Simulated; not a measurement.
NbP4Si2:
```yaml
crystal:
  lattice:
    - [3.52184, 0.00000, 0.00000]
    - [-1.76092, 3.05000, 0.00000]
    - [0.00000, 0.00000, 45.00000]
  atoms:
    - { symbol: P, position: [0.33333, 0.66667, 0.39605] }
    - { symbol: Si, position: [0.66667, 0.33333, 0.41772] }
    - { symbol: P, position: [0.66667, 0.33333, 0.46701] }
    - { symbol: Nb, position: [0.00000, 0.00000, 0.50000] }
    - { symbol: P, position: [0.66667, 0.33333, 0.53299] }
    - { symbol: Si, position: [0.66667, 0.33333, 0.58228] }
    - { symbol: P, position: [0.33333, 0.66667, 0.60395] }
```
The run is spin-polarised; directions of the spins, atom by atom: 0 0 0 ↓ 0 0 0.
The layer is periodic in x and y and isolated along z.

Relaxed with r²SCAN+D4.

**Question.** All from plane-wave PAW r²SCAN+D4, unless another level is named. Give the electronic character.

**Answer.** metallic.

**Question.** What about the work function?

**Answer.** 5.48 eV.

Space group P-6m2 (MA2Z4 (prismatic core, outer Z over the empty site)-type). The layer was typed in or built on a layer type; whether it exists free-standing was not checked. The r²SCAN+D4 relaxation kept the symmetry of its start; whether a distortion lowers the energy is not shown. The final state is ferromagnetic, the only order run, not a proven ground state. The cell computed holds one magnetic atom, so no antiferromagnetic order was within reach. Other orbital occupations within this spin state were not tried.

Potentials: the later of the program's two PAW sets.
